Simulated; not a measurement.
# AcS (CsCl-type structure)

The computed numbers are results of PBE, scalar-relativistic (no spin polarisation) in a plane-wave PAW code at 600 eV, 10×10×10 k-mesh, Gaussian smearing of 0.05 eV; PAW files: the program's generated set soft_2.

```cif
data_structure
_symmetry_space_group_name_H-M 'Pm-3m'
_symmetry_Int_Tables_number 221
_cell_length_a 3.7126
_cell_length_b 3.7126
_cell_length_c 3.7126
_cell_angle_alpha 90.000
_cell_angle_beta 90.000
_cell_angle_gamma 90.000
_cell_volume 51.17
loop_
_atom_site_label
_atom_site_type_symbol
_atom_site_symmetry_multiplicity
_atom_site_Wyckoff_symbol
_atom_site_fract_x
_atom_site_fract_y
_atom_site_fract_z
_atom_site_occupancy
Ac1 Ac 1 a 0.00000 0.00000 0.00000 1
S1 S 1 b 0.50000 0.50000 0.50000 1
```

This is a trial structure made by placing the elements on a prototype's sites, so it needn't be the stable form.

The cell is relaxed to zero pressure at this level.

The run used a cell of 2 atoms; the mesh refers to it.

* Volume: 25.59 Å³/atom
* Band gap: zero (metallic)
* Density of states at the Fermi level: 1.1 states/(eV·atom)
* Bulk modulus (Birch–Murnaghan): 69 GPa
* Pressure derivative B0′: 4.3

(1) Estimate the Bader charges at this level of theory (PBE).

(2) Estimate the f electrons (orthogonalised atomic orbitals) at this level of theory (PBE).

(3) What does PBE give for the formation energy from the elements (0 K, uncorrected)?

Answers:

(1) Ac 1.39; S -1.39 e.

(2) Ac 0.51.

(3) -1.69 eV/atom.

With 27 valence electrons in the calculation's cell and no magnetic order, the bands, two electrons each, can't all be full or empty: band theory demands a metal. A formal count (Ac³⁺, S²⁻) leaves 1 electron a formula unit beyond the anions' closed shells. It goes into the bands above the anion p states, which fits the metal found.

For elements this heavy, spin–orbit coupling would shift levels and gaps; it isn't included here. Spin polarisation wasn't tried.

Time and hardware: 8 of the runs behind this (PBE single point; inputs of 2 atoms) took 6.2 to 40 s of wall time each (median 8.1 s), on 2 threads (processor not recorded). The program was a development build.
